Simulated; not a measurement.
ZrGe₂ in space group P6/mmm (No. 191; Zr on 1a, Ge on 2d), a = 4.3227 Å, b = 4.3227 Å, c = 3.4340 Å, α = 90.00°, β = 90.00°, γ = 120.00°.

Relaxed with PBEsol.

Problem. Decompose the optical modes at the zone centre into irreducible representations, and say which are infrared and Raman allowed.

Solution. Point group 6/mmm: Γ_opt = A2u + B1g + E1u + E2g. Infrared: A2u, E1u. Raman: E2g.

Problem. Assign frequencies (DFPT, PBEsol (plane waves, PAW)).

Solution. B1g 64, E1u 111, A2u 158, E2g 235 cm⁻¹.

Subscripts of B labels follow the axes of the standard setting.

A made-up cell: these elements were put on the sites of a structure type; neither database checked (COD, Materials Project) lists it. COD files the formula under space group No. 63, so this cell is another polymorph or a model. Its standing as an ambient phase is unchecked. Symmetry was held in the PBEsol relaxation; of distortions, only those at the zone centre were tested. No spin polarisation was allowed. As this level gives no gap, phonon frequencies hold no LO–TO term and depend on the k-mesh and smearing (Fermi–Dirac, 0.1 eV here).

Potentials: the earlier of the program's two PAW sets. The files were generated under PBE; for other functionals the program regenerates the frozen cores, and for LDA and PBEsol the local potential too.
